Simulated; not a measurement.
Input file for the program:

Input:
```yaml
crystal:
  lattice:
    - [-2.115, 2.115, 2.115]
    - [2.115, -2.115, 2.115]
    - [2.115, 2.115, -2.115]
  atoms:
    - { symbol: Na, position: [0.0, 0.0, 0.0] }
kpoints:
  mp_grid: { grid: [14, 14, 14] }
hamiltonian:
  xc: r2scan
  pseudopotentials: { kind: paw }
scf:
  occupations: { method: gaussian, width: 0.1 }
relax:
  f_tol: 0.01
  max_steps: 60
  cell: { stress_tol: 0.004 }
output: { eigenvalues: true }
```

Output (shortened):

```
Pseudopotential: Na, paw, valence charge 9
Functional definition: r2SCAN
Crystal: 1 atoms, lattice volume = 37.843 Å³
Basis set: ecut = 500 eV, 959 PW (Γ), exchange–correlation on 108×108×108 points (64 copies of the dense FFT grid, shifted against one another)
Bands: 9, of which v1, the nominal top of the filled ones, is band 5 counted from 1 (4 counted from 0)
Symmetry: 48 space group operations
Space group: Im-3m (ITA 229), of the structure as read, at distance tolerance 3.4e-5 Å
k-points: 104 of 2744
SCF iter   1: F=—  HF=-1488.620441 eV  |F-HF|=—  |Δ(HF+E_count)|=         —  Δρ=7.19e-3  dr2=8.67e-3  dr2_τ=1.20e-4  ethr=1.77e-3  ⟨swp⟩=5.0  Hψ=6082  notcnv=0
preconditioner: auto → Kerker (q_TF=auto, 2.148 Å⁻¹)
SCF iter   2: F=—  HF=-1488.615128 eV  |F-HF|=—  |Δ(HF+E_count)|=   5.31e-3  Δρ=2.34e-3  dr2=1.08e-3  dr2_τ=3.08e-4  ethr=9.63e-5  ⟨swp⟩=2.2  Hψ=2648  notcnv=0  defer=44
SCF iter   3: F=—  HF=-1488.615347 eV  |F-HF|=—  |Δ(HF+E_count)|=   2.19e-4  Δρ=6.26e-4  dr2=8.37e-5  dr2_τ=1.83e-5  ethr=1.20e-5  ⟨swp⟩=2.0  Hψ=1360  notcnv=0  defer=44
SCF iter   4: F=—  HF=-1488.615483 eV  |F-HF|=—  |Δ(HF+E_count)|=   1.36e-4  Δρ=7.26e-5  dr2=2.23e-6  dr2_τ=1.47e-7  ethr=9.30e-7  ⟨swp⟩=2.5  Hψ=1356  notcnv=0  defer=44
SCF iter   5: F=—  HF=-1488.615484 eV  |F-HF|=—  |Δ(HF+E_count)|=   1.78e-6  Δρ=2.23e-5  dr2=2.53e-7  dr2_τ=3.44e-9  ethr=2.48e-8  ⟨swp⟩=2.5  Hψ=1351  notcnv=0  defer=44
SCF iter   6: F=-1488.615484 eV  HF=-1488.615484 eV  |F-HF|=7.63e-9  |Δ(HF+E_count)|=   1.80e-7  Δρ=4.70e-6  dr2=4.60e-9  dr2_τ=9.82e-10  ethr=1.11e-9  ⟨swp⟩=6.8  Hψ=4695  notcnv=0
SCF 1 converged in 6 iterations: F = -1488.615484 eV  dr2 = 4.60e-9
relax step   1: F+E_penalty+E_count = -1488.61548421 eV  Δ(F+E_penalty+E_count) = +0.000e0 eV  max|allowed force component| = 0.000e0 eV/Å  Δτ_max = 0.0000 Å  P = -0.035 GPa  Ω = 37.843 Å³  (6 SCF iters, dr2 threshold 1.00e-7 eV, accepted)
Crystal: 1 atoms, lattice volume = 37.812 Å³
iter 1 solved again at ethr=1.15e-9 eV; its pass at ethr=3.10e-3 eV (dr2=1.04e-7 eV) is discarded
SCF iter   1: F=—  HF=-1488.615486 eV  |F-HF|=—  |Δ(HF+E_count)|=         —  Δρ=8.71e-6  dr2=2.83e-8  dr2_τ=1.15e-6  ethr=1.15e-9  ⟨swp⟩=2.0  Hψ=8583  notcnv=0
preconditioner: auto → Kerker (q_TF=auto, 2.148 Å⁻¹)
SCF iter   2: F=—  HF=-1488.615492 eV  |F-HF|=—  |Δ(HF+E_count)|=   5.91e-6  Δρ=8.28e-6  dr2=9.78e-9  dr2_τ=1.37e-9  ethr=3.14e-10  ⟨swp⟩=2.4  Hψ=1446  notcnv=0
SCF iter   3: F=—  HF=-1488.615492 eV  |F-HF|=—  |Δ(HF+E_count)|=   3.47e-9  Δρ=5.35e-6  dr2=4.49e-9  dr2_τ=1.16e-9  ethr=1.09e-10  ⟨swp⟩=2.0  Hψ=1405  notcnv=0
SCF iter   4: F=-1488.615492 eV  HF=-1488.615492 eV  |F-HF|=8.39e-10  |Δ(HF+E_count)|=   5.73e-9  Δρ=2.19e-6  dr2=9.74e-10  dr2_τ=1.20e-11  ethr=3.31e-11  ⟨swp⟩=4.0  Hψ=2599  notcnv=0
SCF 2 converged in 4 iterations: F = -1488.615492 eV  dr2 = 9.74e-10
relax step   2: F+E_penalty+E_count = -1488.61549189 eV  Δ(F+E_penalty+E_count) = -7.681e-6 eV  max|allowed force component| = 0.000e0 eV/Å  Δτ_max = 0.0000 Å  P = -0.028 GPa  Ω = 37.812 Å³  energy of the carried Pulay correction = +1.525e-6 eV  (4 SCF iters, …
Crystal: 1 atoms, lattice volume = 37.672 Å³
iter 1 solved again at ethr=2.06e-8 eV; its pass at ethr=3.10e-3 eV (dr2=1.85e-6 eV) is discarded
SCF iter   1: F=—  HF=-1488.615395 eV  |F-HF|=—  |Δ(HF+E_count)|=         —  Δρ=4.04e-5  dr2=3.90e-7  dr2_τ=2.26e-5  ethr=2.06e-8  ⟨swp⟩=2.0  Hψ=8556  notcnv=0
preconditioner: auto → Kerker (q_TF=auto, 2.149 Å⁻¹)
SCF iter   2: F=—  HF=-1488.615511 eV  |F-HF|=—  |Δ(HF+E_count)|=   1.15e-4  Δρ=2.96e-5  dr2=1.47e-7  dr2_τ=1.23e-8  ethr=4.33e-9  ⟨swp⟩=2.5  Hψ=1454  notcnv=0
SCF iter   3: F=—  HF=-1488.615511 eV  |F-HF|=—  |Δ(HF+E_count)|=   3.52e-9  Δρ=1.85e-5  dr2=6.24e-8  dr2_τ=8.84e-9  ethr=1.63e-9  ⟨swp⟩=2.0  Hψ=1404  notcnv=0
SCF iter   4: F=—  HF=-1488.615511 eV  |F-HF|=—  |Δ(HF+E_count)|=   3.77e-8  Δρ=9.50e-6  dr2=1.62e-8  dr2_τ=2.62e-10  ethr=6.94e-10  ⟨swp⟩=2.0  Hψ=1405  notcnv=0
SCF iter   5: F=—  HF=-1488.615511 eV  |F-HF|=—  |Δ(HF+E_count)|=  8.76e-10  Δρ=6.96e-6  dr2=9.24e-9  dr2_τ=3.84e-10  ethr=1.80e-10  ⟨swp⟩=1.6  Hψ=1145  notcnv=0
SCF iter   6: F=—  HF=-1488.615511 eV  |F-HF|=—  |Δ(HF+E_count)|=   2.50e-9  Δρ=4.65e-6  dr2=4.27e-9  dr2_τ=2.22e-10  ethr=1.03e-10  ⟨swp⟩=1.6  Hψ=1119  notcnv=0
SCF iter   7: F=-1488.615511 eV  HF=-1488.615511 eV  |F-HF|=4.47e-10  |Δ(HF+E_count)|=   1.24e-9  Δρ=1.68e-6  dr2=5.75e-10  dr2_τ=3.17e-11  ethr=2.21e-11  ⟨swp⟩=4.0  Hψ=2603  notcnv=0
SCF 3 converged in 7 iterations: F = -1488.615511 eV  dr2 = 5.75e-10
relax step   3: F+E_penalty+E_count = -1488.61551088 eV  Δ(F+E_penalty+E_count) = -1.900e-5 eV  max|allowed force component| = 0.000e0 eV/Å  Δτ_max = 0.0000 Å  P = +0.000 GPa  Ω = 37.672 Å³  energy of the carried Pulay correction = +8.323e-6 eV  (7 SCF iters, …
Crystal: 1 atoms, lattice volume = 37.672 Å³
iter 1 solved again at ethr=5.38e-8 eV; its pass at ethr=3.10e-3 eV (dr2=4.85e-6 eV) is discarded
SCF iter   1: F=—  HF=-1488.615500 eV  |F-HF|=—  |Δ(HF+E_count)|=         —  Δρ=3.32e-6  dr2=8.36e-10  dr2_τ=2.94e-9  ethr=5.38e-8  ⟨swp⟩=3.5  Hψ=8755  notcnv=0
preconditioner: auto → Kerker (q_TF=auto, 2.149 Å⁻¹)
SCF iter   2: F=—  HF=-1488.615502 eV  |F-HF|=—  |Δ(HF+E_count)|=   1.89e-6  Δρ=1.76e-6  dr2=2.02e-10  dr2_τ=1.82e-10  ethr=9.29e-12  ⟨swp⟩=2.7  Hψ=1535  notcnv=0
SCF iter   3: F=—  HF=-1488.615502 eV  |F-HF|=—  |Δ(HF+E_count)|=  2.14e-10  Δρ=4.84e-7  dr2=3.32e-11  dr2_τ=7.92e-12  ethr=2.25e-12  ⟨swp⟩=2.0  Hψ=1244  notcnv=0
SCF iter   4: F=—  HF=-1488.615502 eV  |F-HF|=—  |Δ(HF+E_count)|=  4.55e-12  Δρ=8.97e-8  dr2=2.67e-12  dr2_τ=2.43e-13  ethr=3.68e-13 (applied; sched 1.00e-12)  ⟨swp⟩=2.2  Hψ=1405  notcnv=0
SCF iter   5: F=-1488.615502 eV  HF=-1488.615502 eV  |F-HF|=1.14e-12  |Δ(HF+E_count)|=  2.27e-13  Δρ=2.00e-8  dr2=8.18e-14  dr2_τ=8.54e-15  ethr=1.00e-12  ⟨swp⟩=2.8  Hψ=3289  notcnv=0
SCF 4 converged in 5 iterations: F = -1488.615502 eV  dr2 = 8.18e-14
relax step   4: F+E_penalty+E_count = -1488.61550184 eV  Δ(F+E_penalty+E_count) = +9.046e-6 eV  max|allowed force component| = 0.000e0 eV/Å  Δτ_max = 0.0000 Å  P =  0.000 GPa  Ω = 37.672 Å³  stress off target by 4.78e-5 GPa  SCF on the basis re-selected at …
basis re-selected at this cell: Δ(F+E_penalty+E_count) = +9.046e-6 eV, ΔP =  0.000 GPa vs the last step
SCF converged after 5 iterations
Stability not checked: this state was not tested for a lower state beside it, because too few of the mixer's solves of this state at the end of the SCF gave a …
Free energy (F): -1488.615502 eV
Harris-Foulkes:  -1488.615502 eV  (|F-HF|=1.14e-12)
Internal energy: -1488.612522 eV  (E = F + TS)
E sigma→0 (E₀):  -1488.614012 eV
Entropy (-TS):   -0.002980 eV (-2.980 meV/atom)
Fermi energy:    1.664458 eV
--- Per-component energies (eV) ---
  E_band       = -252.809131
  E_kinetic    = 120.109381
  E_local      = -1450.288080  (includes V_loc(G=0)·N_el)
  E_nonlocal   = 115.897241
  E_hartree    = 531.668318
  E_xc         = -35.724124
  E_vxc        = -53.764206  (∫ρ·V_xc dr)
  E_paw        = -267.751924  (= ΣΔE_a)
  E_vpaw       = -52.945195  (= ΣTr[D̂ρ^β])
  E_aug_tail   = -0.000001  (compensation charges beyond the density's cutoff)
  E_vtau       = 4.845098  (kinetic-family band-sum trace: ∫τ·v_τ [+ j·A + Jᵃ·Aᵃ] dr)
  E_ewald      = -502.497067
  E_core_change = -0.026267  (= ΣΔE_core)
  E_smearing   = -0.002980  (= −TS)
  E_closure    = 0.000000  (closes the sum)
  Σ components = -1488.615502   (vs F -1488.615502, Δ=0.00e0)
  [band-id]    e_kinetic+e_local+e_nonlocal+2·e_hartree+e_vxc+e_vpaw+e_augmentation_tail+e_vtau = -252.809126   (vs E_band -252.809131, Δ=5.70e-6)
--- Forces (eV/Å), atoms counted from 1 ---
  atom   1  Na     0.00000000     0.00000000     0.00000000
  max |Σ_I F_I| component: 0.0 eV/Å
--- Stress (GPa, compression-positive) ---
       -0.000048       0.000000       0.000000
        0.000000      -0.000048       0.000000
        0.000000       0.000000      -0.000048
  P = ⅓ Tr σ =  0.0000 GPa ( 0.000 kbar)
--- Band table (eV; the first three rows and the last of 104) ---
  k-point 0: bands = ["-53.8370", "-24.2309", "-24.2309", "-24.2309", "-1.7720", "14.2049", "14.2049", "14.2049", "15.3417"]
  k-point 1: bands = ["-53.8369", "-24.2326", "-24.2315", "-24.2309", "-1.6768", "12.9563", "13.5761", "13.8831", "14.5584"]
  k-point 2: bands = ["-53.8367", "-24.2375", "-24.2331", "-24.2309", "-1.3925", "10.9642", "12.6603", "13.2822", "13.6786"]
  k-point 103: bands = ["-53.8337", "-24.2558", "-24.2558", "-24.2558", "6.4295", "6.4295", "6.9408", "6.9408", "6.9408"]
--- Relaxed structure (3 steps of the walk, 3 accepted, 1 SCFs on fresh bases) ---
  F+E_penalty+E_count = -1488.61550184 eV   max|allowed force component| = 0.000e0 eV/Å   (the final SCF, on the basis selected at the relaxed cell)
  cell:  # Å, volume = 37.6721 Å³
    - [-2.1118020736441827, 2.1118020736441827, 2.1118020736441827]
    - [2.1118020736441827, -2.1118020736441827, 2.1118020736441827]
    - [2.1118020736441827, 2.1118020736441827, -2.1118020736441827]
  atoms:
    - { symbol: Na, position: [0.0, 0.0, 0.0] }
```

Cost: very roughly 18 core-seconds on shared cores.

The cell was relaxed with r²SCAN under the symmetry of its start.

Potentials: the later of the program's two PAW sets.

The program is a plane-wave DFT code.
